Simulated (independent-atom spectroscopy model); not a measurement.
Calculated: specular X-ray reflectivity by Parratt recursion with Névot-Croce roughness and Henke factors; no beam divergence or background; θ is the grazing angle of incidence, not 2θ. Photon energy 10000 eV (λ = 1.2398 Å).

Question: A film of B₄C lies on MgO (density 3.58 g/cm³, roughness 0.71 nm). What thickness, density and surface roughness give this curve?

```csv
θ (°),log₁₀ R
0.09,0.00
0.13,0.00
0.17,0.00
0.21,-0.04
0.25,-0.90
0.29,-1.97
0.33,-2.65
0.37,-2.05
0.41,-2.25
0.45,-3.12
0.49,-3.50
0.53,-2.86
0.57,-2.93
0.61,-3.54
0.65,-4.34
0.69,-3.52
0.73,-3.45
0.77,-3.84
0.81,-4.77
0.85,-4.15
0.89,-3.92
0.93,-4.13
0.97,-4.81
1.01,-4.77
1.05,-4.39
1.09,-4.44
1.13,-4.89
1.17,-5.26
1.21,-4.86
1.25,-4.79
1.29,-5.06
1.33,-5.50
1.37,-5.33
1.41,-5.16
1.45,-5.29
1.49,-5.64
1.53,-5.73
1.57,-5.55
1.61,-5.57
1.65,-5.81
1.69,-6.03
1.73,-5.94
1.77,-5.89
1.81,-6.04
1.85,-6.25
1.89,-6.28
1.93,-6.23
1.97,-6.30
2.01,-6.47
2.05,-6.58
2.09,-6.56
2.13,-6.59
2.17,-6.72
2.21,-6.85
2.25,-6.88
2.29,-6.90
2.33,-6.99
2.37,-7.11
2.41,-7.18
2.45,-7.22
```

Answer: The curve was made with thickness 20.1 nm, density 2.18 g/cm³ and roughness 0.41 nm. In a fit the fringe spacing fixes the thickness, the fringe contrast the density (the film is lighter than the substrate, whose critical angle can dominate), and the decay at high angle the roughness. Three successive clear minima on this grid, from 1.53° to 1.89°, give λ/(2Δsin θ) ≈ 20 nm without a refraction correction.
